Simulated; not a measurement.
## Calculated with an electronic-structure code: BaFeO$_{3}$, relaxation

The input file (plane waves):

```yaml
crystal:
  lattice:
    - [4.036266, 0.034677, 0.026141]
    - [0.034677, 4.166466, 0.130473]
    - [0.026141, 0.130473, 4.094809]
  atoms:
    - { symbol: Fe, position: [0.472427, 0.499511, 0.492308] }
    - { symbol: O, position: [0.491067, 0.534295, 0.008261] }
    - { symbol: O, position: [0.004647, 0.513629, 0.516902] }
    - { symbol: O, position: [0.504815, 0.989388, 0.503124] }
    - { symbol: Ba, position: [0.006504, 0.003418, 0.989366] }
kpoints:
  mp_grid: { grid: [5, 4, 5], shift: [0.0, 0.0, 0.5] }
magnetization:
  spin_polarized: true
scf:
  occupations: { method: fermi_dirac }
  lower_state_search: "off"
hamiltonian:
  pseudopotentials: { kind: paw }
  xc: pbe
basis:
  ecutwfc: 420
  fft_grid_basis: typed
relax:
  max_steps: 60
  cell: { p_target: 5.0 }
output:
  forces: true
  stress: true
  eigenvalues: true
  bader: false
  populations: true
  elf: true
  write_potential: true
  volumetric_format: npy
  dos:
    e_range: [-12, 8]
    de: 0.05
    projected: { site_lists: { Ba: [Ba], Fe: [Fe], O: [O] } }
checkpoint:
  read: saved_state
```

Launch command:

```bash
dft run input.yaml --threads 2 --pin off --max-ram 4096MiB --backend cpu --events-out ev --progress --plain --runs-dir out
```

Origin of the cell: a strained cell with displaced atoms, so it need not be a known compound.

The smearing width isn't typed, so it takes its default of 0.1 eV.

The saved state is a converged single point of the same cell, with its larger moments on Fe1 up.

Excerpt of the output:

```
band count auto-derived: 29 (N_el = 44.0; filled up to band 22; 27 by the electrons, moments and atoms)
Pseudopotentials: kind: paw
Pseudopotential: Fe, paw, valence charge 16, recommended cutoff 420 eV (normal), Fe.paw
Pseudopotential: O, paw, valence charge 6, recommended cutoff 420 eV (normal), O.paw
Pseudopotential: Ba, paw, valence charge 10, recommended cutoff 420 eV (normal), Ba.paw
Functional definition: PBE
  exchange = pbe_x(kappa = kappa, mu = beta*pi^2/3)
  correlation = pbe_c(beta = beta)
Crystal: 5 atoms, lattice volume = 68.786 Å³
Basis set: ecut = 420 eV, 1341 PW (Γ), exchange–correlation on 54×60×60 points (8 copies of the dense FFT grid, shifted against one another)
Bands: 29, of which v1, the nominal top of the filled ones, is band 22 counted from 1 (21 counted from 0)
[… 10 lines left out …]
Initial density: read from a saved state, or passed on in memory by an earlier SCF of this step, an earlier step, the calling program or the single point that the run made first
Functional: x = pbe(κ = 0.804, μ = 0.219515), c = pbe(β = 0.066725)
SCF iter   1: F=—  HF=-12133.672458 eV  Δρ=1.02e-2  dr2=6.65e-3  dr2_m=3.55e-2  M=3.812 μB ∫|m|=3.908 μB
SCF iter   2: F=—  HF=-12133.836020 eV  Δρ=7.20e-3  dr2=3.32e-3  dr2_m=1.75e-2  M=3.812 μB ∫|m|=3.908 μB
SCF iter   3: F=—  HF=-12134.062525 eV  Δρ=4.47e-4  dr2=2.59e-4  dr2_m=1.12e-5  M=3.813 μB ∫|m|=3.908 μB
SCF iter   4: F=—  HF=-12134.062750 eV  Δρ=9.03e-4  dr2=8.67e-4  dr2_m=7.69e-5  M=3.817 μB ∫|m|=3.912 μB
SCF iter   5: F=—  HF=-12134.062728 eV  Δρ=1.49e-4  dr2=1.58e-5  dr2_m=4.48e-6  M=3.815 μB ∫|m|=3.910 μB
SCF iter   6: F=—  HF=-12134.062175 eV  Δρ=1.07e-4  dr2=1.43e-5  dr2_m=1.46e-6  M=3.816 μB ∫|m|=3.911 μB
SCF iter   7: F=—  HF=-12134.062174 eV  Δρ=2.77e-5  dr2=1.01e-6  dr2_m=1.70e-7  M=3.816 μB ∫|m|=3.911 μB
SCF iter   8: F=—  HF=-12134.062174 eV  Δρ=1.08e-5  dr2=2.28e-7  dr2_m=6.46e-9  M=3.816 μB ∫|m|=3.911 μB
SCF iter   9: F=-12134.062174 eV  HF=-12134.062174 eV  Δρ=4.70e-6  dr2=3.45e-8  dr2_m=2.36e-9  M=3.816 μB ∫|m|=3.911 μB
relax step   1: F+E_penalty+E_count = -12134.062174 eV  Δ(F+E_penalty+E_count) = +0.000e0 eV  max|allowed force component| = 7.378e-1 eV/Å  Δτ_max = 0.0000 Å  P = -9.907 GPa  Ω = 68.786 Å³  ( […]
relax step   2: F+E_penalty+E_count = -12134.459734 eV  Δ(F+E_penalty+E_count) = -3.976e-1 eV  max|allowed force component| = 3.165e-1 eV/Å  Δτ_max = 0.0674 Å  P = -2.193 GPa  Ω = 63.424 Å³ […]
relax step   3: F+E_penalty+E_count = -12134.415281 eV  Δ(F+E_penalty+E_count) = +4.445e-2 eV  max|allowed force component| = 5.630e-1 eV/Å  Δτ_max = 0.0951 Å  P = +9.333 GPa  Ω = 58.676 Å³ […]
relax step   4: F+E_penalty+E_count = -12134.448384 eV  Δ(F+E_penalty+E_count) = -3.310e-2 eV  max|allowed force component| = 3.594e-1 eV/Å  Δτ_max = 0.0438 Å  P = +7.981 GPa  Ω = 58.810 Å³ […]
relax step   5: F+E_penalty+E_count = -12134.513117 eV  Δ(F+E_penalty+E_count) = -6.473e-2 eV  max|allowed force component| = 1.053e-1 eV/Å  Δτ_max = 0.0499 Å  P = +4.251 GPa  Ω = 60.070 Å³ […]
relax step   6: F+E_penalty+E_count = -12134.509479 eV  Δ(F+E_penalty+E_count) = +3.638e-3 eV  max|allowed force component| = 3.742e-2 eV/Å  Δτ_max = 0.0352 Å  P = +4.999 GPa  Ω = 59.698 Å³ […]
relax step   7: F+E_penalty+E_count = -12134.509601 eV  Δ(F+E_penalty+E_count) = -1.223e-4 eV  max|allowed force component| = 6.512e-4 eV/Å  Δτ_max = 0.0088 Å  P = +5.008 GPa  Ω = 59.690 Å³ […]
relax step   8: F+E_penalty+E_count = -12134.509744 eV  Δ(F+E_penalty+E_count) = -1.430e-4 eV  max|allowed force component| = 2.376e-4 eV/Å  Δτ_max = 0.0002 Å  P = +4.999 GPa  Ω = 59.693 Å³ […]
relax step   9: F+E_penalty+E_count = -12134.494427 eV  Δ(F+E_penalty+E_count) = +1.532e-2 eV  max|allowed force component| = 2.362e-4 eV/Å  Δτ_max = 0.0000 Å  P = +4.530 GPa  Ω = 59.693 Å³  stress off target by 5.40e-1 GPa […]
relax step  10: F+E_penalty+E_count = -12134.490462 eV  Δ(F+E_penalty+E_count) = +3.966e-3 eV  max|allowed force component| = 3.993e-4 eV/Å  Δτ_max = 0.0001 Å  P = +4.972 GPa  Ω = 59.538 Å³ […]
relax step  11: F+E_penalty+E_count = -12134.489794 eV  Δ(F+E_penalty+E_count) = +6.678e-4 eV  max|allowed force component| = 4.197e-4 eV/Å  Δτ_max = 0.0000 Å  P = +4.958 GPa  Ω = 59.538 Å³  stress off target by 4.77e-2 GPa […]
SCF 11 converged in 8 iterations: F = -12134.489794 eV  dr2 = 4.66e-11
basis re-selected at this cell: Δ(F+E_penalty+E_count) = +6.678e-4 eV, ΔP = -0.014 GPa vs the last step (what re-selecting the basis moved, of the pressure what is left beyond the Pulay corre […]
SCF converged after 8 iterations
Magnetization: 3.4920 μB (23.7460 up, 20.2540 down)
Absolute magnetization: 3.5919 μB (∫|ρ↑−ρ↓|, with the PAW one-centre terms)
Spin contamination: 0.0609 ħ² per cell (⟨S²⟩ above its minimum at these occupations)
Per-site moments (μB) at R_I (Å): [(2.696135, 0.801909), (0.163232, 0.812042), (0.155935, 0.801909), (0.154824, 0.802124), (0.017200, 1.134242)]
Free energy (F): -12134.489794 eV
Harris-Foulkes:  -12134.489794 eV  (|F-HF|=3.82e-11)
Internal energy: -12134.462970 eV  (E = F + TS)
E sigma→0 (E₀):  -12134.476382 eV
Entropy (-TS):   -0.026824 eV (-5.365 meV/atom)
Fermi energy:    11.702047 eV
--- Per-component energies (eV) ---
  E_band       = -271.862601
  E_kinetic    = 1039.334614
  E_local      = -4077.603411  (includes V_loc(G=0)·N_el)
  E_nonlocal   = 419.254693
  E_hartree    = 1676.053935
  E_xc         = -508.652327
  E_vxc        = -571.755478  (∫ρ·V_xc dr)
  E_paw        = -7061.861050  (= ΣΔE_a)
  E_vpaw       = -433.209502  (= ΣTr[D̂ρ^β])
  E_aug_tail   = 0.008409  (compensation charges beyond the density's cutoff)
  E_ewald      = -3620.997835
  E_smearing   = -0.026824  (= −TS)
  Σ components = -12134.489794   (vs F -12134.489794, Δ=0.00e0)
--- Forces (eV/Å), atoms counted from 1 ---
  atom   1  Fe    -0.000009    -0.000419     0.000102
  atom   2  O      0.000128     0.000068    -0.000089
  atom   3  O      0.000101     0.000095    -0.000100
  atom   4  O     -0.000124     0.000011     0.000086
  atom   5  Ba    -0.000101     0.000247     0.000003
  max |Σ_I F_I| component: 4.98e-6 eV/Å
--- Stress (GPa, compression-positive) ---
        4.953852      -0.000142       0.000352
       -0.000142       4.952410       0.000878
        0.000352       0.000878       4.966369
  P = ⅓ Tr σ = 4.9575 GPa (49.575 kbar)
--- Relaxed structure (9 steps of the walk, 9 accepted, 2 SCFs on fresh bases) ---
  F+E_penalty+E_count = -12134.489794 eV   max|allowed force component| = 4.197e-4 eV/Å   (the final SCF, on the basis selected at the relaxed cell)
  cell:  # Å, volume = 59.5382 Å³
    - [3.888087, 7.208e-6, 0.000148]
    - [-2.696e-6, 3.889268, 0.000738]
    - [-0.000161, -0.000776, 3.937242]
  atoms:
    - { symbol: Fe, position: [0.495894, 0.508066, 0.501988] }
    - { symbol: O, position: [0.495886, 0.508046, 0.001996] }
    - { symbol: O, position: [-0.004112, 0.508043, 0.501997] }
    - { symbol: O, position: [0.495897, 1.008043, 0.501989] }
    - { symbol: Ba, position: [-0.004105, 0.008043, 1.001991] }
--- Löwdin populations: 5 sites ---
  site symbol       q [e]    m [muB]
     0     Fe     14.7322     2.7663
     1      O      6.8983     0.2340
     2      O      6.8692     0.2281
     3      O      6.8689     0.2265
     4     Ba      8.2372     0.0168
  spilling = 0.008958 (of n_electrons = 44.000000)
```

The starting structure.

Space group P1 (No. 1); the run's cell has a = 4.036 Å, b = 4.169 Å, c = 4.097 Å, α = 86.38°, β = 89.25°, γ = 89.02°. Shortest distances: Fe–O 1.89 Å, O–O 2.72 Å, Ba–O 2.74 Å, Ba–Fe 3.39 Å.

The relaxed structure.

Space group P4/mmm (No. 123); the run's cell has a = 3.888 Å, b = 3.889 Å, c = 3.937 Å, α = 90.00°, β = 90.00°, γ = 90.00°. Shortest distances: Fe–O 1.94 Å, Ba–O 2.75 Å, O–O 2.75 Å, Ba–Fe 3.38 Å.

```
Enthalpy lowered by                                     : 143.2 meV/atom
Volume change                                           : -13.44 %
Final pressure                                          : 4.96 GPa
Relaxation steps listed                                 : 11
Site moments at the end (small spheres, which read low) : Fe1 +2.7 μB
Total moment                                            : 3.49 μB
```

Caveats: the k mesh is coarse if the cell is a metal; the magnetic state was chosen at the start cell and may not be the lowest after relaxing.

The run took 3.1 min on 2 threads of Arm Neoverse V1, with other jobs on the host, peak memory 0.52 GiB, from a saved density.
